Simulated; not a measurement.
An input:

Input:
```yaml
crystal:
  lattice:
    - [3.9068264238, 0.0, 0.0]
    - [0.0, 3.9068264238, 0.0]
    - [0.0, 0.0, 3.9068264238]
  atoms:
    - { symbol: Sr, position: [0.0, 0.0, 0.0] }
    - { symbol: Ti, position: [0.5, 0.5, 0.5] }
    - { symbol: O, position: [0.0, 0.5, 0.5] }
    - { symbol: O, position: [0.5, 0.5, 0.0] }
    - { symbol: O, position: [0.5, 0.0, 0.5] }
kpoints:
  mp_grid: { grid: [7, 7, 7] }
  band_path:
    path:
      - [[0.0, 0.0, 0.0], [0.0, 0.5, 0.0], [0.5, 0.5, 0.0], [0.0, 0.0, 0.0], [0.5, 0.5, 0.5], [0.0, 0.5, 0.0]]  # Γ-X-M-Γ-R-X
      - [[0.5, 0.5, 0.5], [0.5, 0.5, 0.0]]  # R-M
      - [VBM, CBM]
    npoints: 18
hamiltonian:
  xc: r2scan
  pseudopotentials: { kind: paw }
scf:
  n_extra_bands: 10
  convergence: { dr2_threshold: 0.0000000001 }
  occupations: { method: fixed }
checkpoint: { write: static.run }
output:
  forces: true
  stress: true
  eigenvalues: true
  cutoff_correction: 700 eV
  dos:
    e_range: [-15.0, 12.0]
    de: 0.05
    nscf_kmesh: { grid: [11, 11, 11] }
    projected: { site_lists: { cell: [O, Sr, Ti] } }
```

### Question
How many symmetry operations and irreducible k-points will the run report?

### Answer
48 operations, 20 of 343 k-points.

### Question
With a cutoff of 500 eV, how many plane waves at Γ?

### Answer
1503.

It took around 30 core-seconds (rough) on shared server cores.

Space group Pm-3m (cubic perovskite). The cell was relaxed with r²SCAN under the symmetry of its start. No spin polarisation was allowed.

Potentials: the later of the program's two PAW sets.

The program is a plane-wave DFT code.
